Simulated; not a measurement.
Frozen-phonon scan for ScOF (space group P4/nmm)

Starting cell, ScOF (space group P4/nmm):

```xyz
12
Lattice="7.0712 0.0000 0.0000 3.5356 3.5356 0.0000 0.0000 0.0000 5.0278" Properties=species:S:1:pos:R:3 pbc="T T T"
Sc     1.7678     0.0000     3.5643
Sc     5.3034     0.0000     3.5643
Sc     7.0712     1.7678     1.4635
Sc     3.5356     1.7678     1.4635
O      0.0000     0.0000     2.5139
O      3.5356     0.0000     2.5139
O      1.7678     1.7678     2.5139
O      5.3034     1.7678     2.5139
F      1.7678     1.7678     0.0000
F      5.3034     1.7678     0.0000
F      0.0000     0.0000     0.0000
F      3.5356     0.0000     0.0000
```

A phonon eigenvector at M = (0.5, 0.5, 0.0) is frozen into this cell: atom i moves by Q times the vector below, so Q is the largest atomic displacement, in Å. The cell is held. It is one choice among 2 degenerate patterns. (q is in reciprocal vectors of the primitive cell; the cell shown is doubled to hold the pattern.)

```json
[
 {"atom": "Sc1", "x": "0.014", "y": "1.000", "z": "0.000"},
 {"atom": "Sc2", "x": "-0.014", "y": "-1.000", "z": "0.000"},
 {"atom": "Sc3", "x": "1.000", "y": "0.014", "z": "0.000"},
 {"atom": "Sc4", "x": "-1.000", "y": "-0.014", "z": "0.000"}
]
```

Atoms not listed stay in place.

Calculation: LDA (plane waves to 420 eV, PAW, scalar-relativistic). k mesh 9×9×7 (Γ-centred), Fermi-Dirac smearing 0.05 eV. E stands for the smeared free energy. Stress and pressure are positive under compression. ScOF is run without spin polarisation. ScOF was relaxed with its symmetry unable to fall, and this structure is a saddle point, not a minimum: another pair of modes at M is imaginary (124i cm⁻¹ by DFPT), though the mode scanned here is stable. The PAW data are the program's earlier set. This structure of ScOF comes from the Materials Project and wasn't matched to a measured cell, so whether it has been observed is unchecked. ΔE is measured from the undisplaced structure.

```csv
Q (Å),ΔE (eV/cell),P (GPa),−dE/dQ from forces (eV/Å)
-0.280,5.166,10.7,38.601
-0.233,3.536,7.3,31.327
-0.187,2.236,4.6,24.486
-0.140,1.245,2.6,18.017
-0.093,0.549,1.1,11.843
-0.047,0.137,0.3,5.871
0.000,0.000,0.0,0.000
0.047,0.137,0.3,-5.871
0.093,0.549,1.1,-11.843
0.140,1.245,2.6,-18.017
0.187,2.236,4.6,-24.486
0.233,3.536,7.3,-31.327
0.280,5.166,10.7,-38.601
```

Summary:

Energy at Q = 0.280 Å: 5166 meV/cell
Space group of the distorted cell: P222 (No. 16), lowered from P4/nmm
Symmetry of the curve: even: the same for both signs
Shape of the curve: a single well with its minimum at or next to zero displacement
Harmonic wavenumber from the curvature (finite differences): 436 cm⁻¹
Wavenumber by perturbation theory (DFPT, on another k mesh): 436 cm⁻¹

(A displaced cell: forces are minus the slopes of the energy, force constants its curvatures, and phonons follow from these.)
